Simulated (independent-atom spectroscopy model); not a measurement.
## MnCuP₂O₈: ion backscattering

Material: MnCuP₂O₈, density 3.257 g/cm³ (from a DFT-relaxed cell). Simulated ion backscattering from a thin film (Rutherford cross sections with L'Ecuyer screening, mean atomic weights, no energy loss or resonances); ideal resolution, and atoms about as light as the ion give no peak.

Input settings:

```yaml
task: "rbs"
elements: ["Mn", "Cu", "P", "O"]
counts: [1, 1, 2, 8]
density: 3.257   # g/cm^3
ion: "He"
ion_energy: 2.0   # MeV
scattering_angle: 165   # deg
```

Conditions: 2 MeV ⁴He ions, scattering angle 165°.

```tsv
energy (keV)	assignment	relative intensity	kinematic factor	cross section (b/sr)
732	O	54.3	0.3659	0.0757
1200	P	52.3	0.5999	0.292
1501	Mn	74.2	0.7505	0.827
1561	Cu	100.0	0.7804	1.11
```

Problem. How do the shares of the listed intensity compare with the atomic fractions?

Solution. Cu: 35.6 % of the intensity, 8.3 % of the atoms; Mn: 26.4 % of the intensity, 8.3 % of the atoms; O: 19.3 % of the intensity, 66.7 % of the atoms; P: 18.6 % of the intensity, 16.7 % of the atoms. The Rutherford cross section grows roughly as Z².
